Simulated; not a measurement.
A starting guess for GaSb:

```yaml
crystal:
  lattice:
    - [4.16396, 0.00000, 0.00000]
    - [-2.08198, 3.60610, 0.00000]
    - [0.00000, 0.00000, 5.80354]
  atoms:
    - { symbol: Ga, position: [0.00000, 0.00000, 0.00000] }
    - { symbol: Ga, position: [0.00000, 0.00000, 0.50000] }
    - { symbol: Sb, position: [0.33333, 0.66667, 0.25000] }
    - { symbol: Sb, position: [0.66667, 0.33333, 0.75000] }
```

Task: What pressure does the unnamed program at the r²SCAN level (PAW) find here?

Result: 8.6 GPa.

Task: Cell and atoms are relaxed under the start's symmetry. What changes?

Result: The volume grows by 9.6 % and the energy changes by -99 meV/atom; space group P6_3/mmc. Structure at the end of this first relaxation, on a coarse k-mesh:
```yaml
crystal:
  lattice:
    - [3.97349, 0.00000, 0.00000]
    - [-1.98674, 3.44114, 0.00000]
    - [0.00000, 0.00000, 6.98275]
  atoms:
    - { symbol: Ga, position: [0.00000, 0.00000, 0.00000] }
    - { symbol: Ga, position: [0.00000, 0.00000, 0.50000] }
    - { symbol: Sb, position: [0.33333, 0.66667, 0.25000] }
    - { symbol: Sb, position: [0.66667, 0.33333, 0.75000] }
```

The start of the workflow was typed in or built on a structure type; neither database checked (COD, Materials Project) lists it. It is not the phase usual at ambient conditions (space group No. 216). The r²SCAN relaxation kept the symmetry of its start; its stability against distortions is not shown here. Scalar-relativistic: spin–orbit coupling is off unless named, which matters more the heavier the elements.

Potentials: the later of the program's two PAW sets.
